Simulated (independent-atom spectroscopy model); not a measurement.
X-ray reflectivity of MgO / Pt / SiC

Simulated: specular X-ray reflectivity by Parratt recursion with Névot-Croce roughness and Henke factors; no beam divergence or background; θ is the grazing angle of incidence, not 2θ. Photon energy 6930.3 eV; layers from the top.

```
layer  density (g/cm³)  thickness (nm)  roughness of its top (nm)
  MgO             3.42            9.32                       0.96
   Pt            18.86            19.8                       0.79
  SiC             3.21       substrate                        0.8
```

| θ (°) | log₁₀ R |
| --- | --- |
| 0.09 | 0.00 |
| 0.13 | -0.01 |
| 0.17 | -0.01 |
| 0.21 | -0.01 |
| 0.25 | -0.02 |
| 0.29 | -0.02 |
| 0.33 | -0.04 |
| 0.37 | -0.05 |
| 0.41 | -0.09 |
| 0.45 | -0.14 |
| 0.49 | -0.19 |
| 0.53 | -0.23 |
| 0.57 | -0.26 |
| 0.61 | -0.33 |
| 0.65 | -0.53 |
| 0.69 | -0.88 |
| 0.73 | -0.97 |
| 0.77 | -1.27 |
| 0.81 | -1.91 |
| 0.85 | -1.90 |
| 0.89 | -1.75 |
| 0.93 | -1.87 |
| 0.97 | -2.28 |
| 1.01 | -2.86 |
| 1.05 | -2.40 |
| 1.09 | -2.14 |
| 1.13 | -2.22 |
| 1.17 | -2.63 |
| 1.21 | -3.31 |
| 1.25 | -3.00 |
| 1.29 | -2.76 |
| 1.33 | -2.83 |
| 1.37 | -3.13 |
| 1.41 | -3.78 |
| 1.45 | -4.72 |
| 1.49 | -3.74 |
| 1.53 | -3.39 |
| 1.57 | -3.35 |
| 1.61 | -3.57 |
| 1.65 | -4.15 |

The reflectivity stays below one half from 0.61° on. Away from its ends the grid shows 4 minima deeper than 0.02 in log₁₀ R, and log₁₀ R is -4.2 at 1.65°.
